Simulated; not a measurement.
Computed with an electronic-structure code, not measured. Plane-wave DFT: an element X is put into a periodic supercell of the crystal below and the atoms relax. X is one of the candidates, and is told by the neutral defect's formation energy over the elements (uncorrected), its moments where the run had spin, and its relaxed neighbours, eight at most.

```
cell
1.0
     4.2293    0.0000    0.0000
    -2.1146    3.6626    0.0000
     0.0000    0.0000    4.3693
Al Eu Si
1 1 1
Direct
  0.6667 0.3333 0.5000
  0.0000 0.0000 0.0000
  0.3333 0.6667 0.5000
```

- host atoms in supercell: 24
- functional: PBE
- wave cutoff: 420 eV
- k mesh: 3, 3, 3
- k shift: 0, 0, 0 mesh steps
- gaussian smearing: 0.05 eV
- start displacement: 0 angstrom
- electrons started on: no chosen atoms
- candidate elements: Ca, Sr, Ba, La, Gd, Yb
- found formation energy: 4.447 eV
- found moment change of cell: -0.57 muB
- found absolute moment of cell: 56.67 muB
- found largest move from host sites: 0.301 angstrom
- found added atom moment: 0.03 muB

| supercell vector | supercell times a (host cell vectors) | supercell times b (host cell vectors) | supercell times c (host cell vectors) |
| --- | --- | --- | --- |
| A | 2 | 0 | 0 |
| B | -2 | -2 | 0 |
| C | 0 | 0 | -2 |

```tsv
change element	change kind	change place a (host cell vectors)	change place b (host cell vectors)	change place c (host cell vectors)
X	on Si	1.3333	-0.3333	-0.5
```

```tsv
found neighbour element	found neighbour distance (angstrom)
Al	2.742
Al	2.742
Al	2.742
```

Which element is X?

La.

Caveats: 4f shell without a U, which puts 4f levels too near the Fermi level; the atoms kept the symmetry of the start, so a distorted state could lie lower; open f or d shells may hold a state above the lowest; the supercell is small.

Wall times: PBE cell relaxation (3 atoms), 17 s; PBE single point (24 atoms), 37 s; PBE relaxation (24 atoms), 2.9 min. They ran on 8 threads of Arm Neoverse V1. Launch command: `dft run input.yaml --threads 8 --pin off --max-ram 14336MiB --backend cpu --events-out ev --progress --plain --runs-dir out`. Each time covers all that its run computed. The machines were shared with other jobs. The program was a development build.
